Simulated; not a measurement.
Polymorphs of TaN, each relaxed with the unnamed program at the LDA level (PAW):

A: rock salt (Fm-3m)
a = b = c = 4.348 Å, α = β = γ = 90.00°

```csv
atom,site,symmetry,x,y,z
Ta,4b,m-3m,0.5000,0.5000,0.5000
N,4a,m-3m,0.0000,0.0000,0.0000
```

B: P-62m
a = b = 5.1496 Å, c = 2.8743 Å, α = β = 90.00°, γ = 120.00°

| atom | site | symmetry | x | y | z |
|---|---|---|---|---|---|
| Ta | 1a | -62m | 0.0000 | 0.0000 | 0.0000 |
| Ta | 2d | -6.. | 0.3333 | 0.6667 | 0.5000 |
| N | 3f | m2m | 0.0000 | 0.3934 | 0.0000 |

Problem. Put the candidates in order of energy per atom at 0 K, lowest first, for LDA.

Solution. B (+0 meV/atom), A (+286 meV/atom)

B is ε-TaN, the usual ambient phase; A is the high-temperature form, metastable at ambient conditions. All cells were relaxed under the symmetry of their starts (and spin orders); stability against distortions was not tested throughout. Rows with no word on spin ran without spin polarisation. Spin–orbit coupling is left out wherever it is not named.

Energies hold the estimated change up to a 700 eV cutoff; steps of a few meV lie near the error of the meshes.

Potentials: the earlier of the program's two PAW sets. The files were generated under PBE; for other functionals the program regenerates the frozen cores, and for LDA and PBEsol the local potential too.
